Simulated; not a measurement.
In DFT-PBE+D3(BJ) with PAW potentials, Nd in the dhcp (α-La type) structure (P6_3/mmc) relaxes to a = 3.545 Å, c = 11.292 Å.

Electronic character: metallic (no gap). The magnetic state found is ferromagnetic.

Symmetry was held in the PBE+D3(BJ) relaxation. Magnetic state: ferromagnetic, the only order run, not a proven ground state. Caveat: open 4f shells can settle in a state that is not the lowest. No Hubbard U is applied. The pairwise dispersion correction was not fitted to metals. Axis ratios of metals converge slowly with the k-mesh, so a and c are less sure than the volume. Scalar-relativistic: spin–orbit coupling is off unless named, which matters more the heavier the elements.

Potentials: the later of the program's two PAW sets.
